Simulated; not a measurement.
# Property card for TiSi

TiSi:
```cif
data_SiTi
_chemical_formula_sum 'Ti1 Si1'
_space_group_name_H-M_alt 'P 1'
_space_group_IT_number 1
_cell_length_a 3.11321
_cell_length_b 3.11321
_cell_length_c 3.11321
_cell_angle_alpha 90.000
_cell_angle_beta 90.000
_cell_angle_gamma 90.000
loop_
_space_group_symop_operation_xyz
  'x, y, z'
loop_
_atom_site_label
_atom_site_type_symbol
_atom_site_fract_x
_atom_site_fract_y
_atom_site_fract_z
_atom_site_occupancy
Ti1 Ti 0.00000 0.00000 0.00000 1
Si1 Si 0.50000 0.50000 0.50000 1
```

Space group Pm-3m (No. 221), CsCl type; conventional cell a = 3.1132 Å, b = 3.1132 Å, c = 3.1132 Å, α = 90.00°, β = 90.00°, γ = 90.00°.

Method: DFT-PBE with PAW potentials. The cell and atoms are relaxed at this level. Other levels are named where they apply.

**Cell and energy**

Volume per atom: 15.09 Å³
Density: 4.18 g/cm³
Formation energy from the elements (no fitted shifts): -0.27 eV/atom

**Electronic structure**

* **Electronic character**: metallic (no gap)
* **Density of states at the Fermi level**: 1.5 states/eV per atom (mean over ±0.08 eV)

**Mechanics**

* **Bulk modulus (Birch–Murnaghan fit)**: 1260 kbar
* **Pressure derivative B′**: 4.1

A made-up cell: these elements were put on the sites of a structure type; neither database checked (COD, Materials Project) lists it. COD files the formula under space group No. 25, so this cell is another polymorph or a model. Its standing as an ambient phase is unchecked. The cell was relaxed with PBE under the symmetry of its start; whether a distortion lowers the energy is not shown. No spin polarisation was allowed. The references are the lowest solids computed at this level, not always the standard phases.

Potentials: the later of the program's two PAW sets.
